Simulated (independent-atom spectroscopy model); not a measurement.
Simulated: specular X-ray reflectivity by Parratt recursion with Névot-Croce roughness and Henke factors; no beam divergence or background; θ is the grazing angle of incidence, not 2θ. Photon energy 8047.8 eV (λ = 1.5406 Å).

Task: A film of GaN lies on Al₂O₃ (density 3.95 g/cm³, roughness 0.5 nm). What thickness, density and surface roughness give this curve?

```tsv
θ (°)	log₁₀ R
0.1	-0.01
0.15	-0.01
0.2	-0.01
0.25	-0.02
0.3	-0.06
0.35	-0.33
0.4	-1.33
0.45	-1.43
0.5	-1.49
0.55	-1.99
0.6	-2.44
0.65	-2.25
0.7	-2.30
0.75	-2.66
0.8	-3.13
0.85	-2.98
0.9	-2.89
0.95	-3.09
1	-3.55
1.05	-3.71
1.1	-3.48
1.15	-3.49
1.2	-3.79
1.25	-4.27
1.3	-4.16
1.35	-3.97
1.4	-4.07
1.45	-4.46
1.5	-4.87
1.55	-4.59
1.6	-4.46
1.65	-4.64
1.7	-5.13
1.75	-5.38
1.8	-5.03
1.85	-4.97
1.9	-5.22
1.95	-5.82
2	-5.83
2.05	-5.48
2.1	-5.49
2.15	-5.83
2.2	-6.55
2.25	-6.26
2.3	-5.96
2.35	-6.03
2.4	-6.48
2.45	-7.30
2.5	-6.70
2.55	-6.46
2.6	-6.60
2.65	-7.18
2.7	-7.98
2.75	-7.16
2.8	-6.98
2.85	-7.20
2.9	-7.95
2.95	-8.45
3	-7.64
3.05	-7.54
```

Result: The curve was made with thickness 18.2 nm, density 6.07 g/cm³ and roughness 0.61 nm. In a fit the fringe spacing fixes the thickness, the fringe contrast, and the critical angle where the film's is the higher one, the density, and the decay at high angle the roughness. Three successive clear minima on this grid, from 2.45° to 2.95°, give λ/(2Δsin θ) ≈ 18 nm without a refraction correction.
